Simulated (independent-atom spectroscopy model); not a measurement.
Calculated thin-foil intensities (RBEB ionisation, xraylib yields and rates) for an ideal detector. Only a fixed set of main lines is modelled (Kα, Kβ; from Sc Lℓ, Lη, Lα, Lβ1-4,6,15, Lγ1-3; from Gd Mα and Mβ, which are rough), and Siegbahn partners within 80 eV are merged at their weighted mean. Lines under 0.5 % are left out. Conditions: 120 keV beam, spectrum up to 20 keV.

**Question.** Every element of the compound shows at least one peak. Which elements are present, and in what ratio?

```tsv
energy (keV)	relative intensity
2.905	3.7
3.112	1.1
3.286	100.0
3.487	39.1
3.559	10.1
3.608	0.74
3.714	11.0
3.795	1.1
3.922	4.4
4.160	1.9
4.285	29.8
4.620	13.3
4.690	5.2
4.935	4.5
5.281	2.1
5.549	1.2
```

In this model the signal per atom, relative to the largest, is 1.00 for the peak at 3.286, 0.894 for the peak at 4.285.

**Answer.** CsIn₃. Assignments: 2.905 In Lℓ, 3.112 In Lη, 3.286 In Lα1,2, 3.487 In Lβ1, 3.559 In Lβ3,4, 3.608 In Lβ6, 3.714 In Lβ2,15, 3.795 Cs Lℓ, 3.922 In Lγ1, 4.160 In Lγ2,3, 4.285 Cs Lα1,2, 4.620 Cs Lβ1, 4.690 Cs Lβ3,4, 4.935 Cs Lβ2,15, 5.281 Cs Lγ1, 5.549 Cs Lγ2,3. Intensity over signal per atom gives In 100.0/1.00 ≈ 100, Cs 29.8/0.894 ≈ 33, in the ratio 3 : 1.
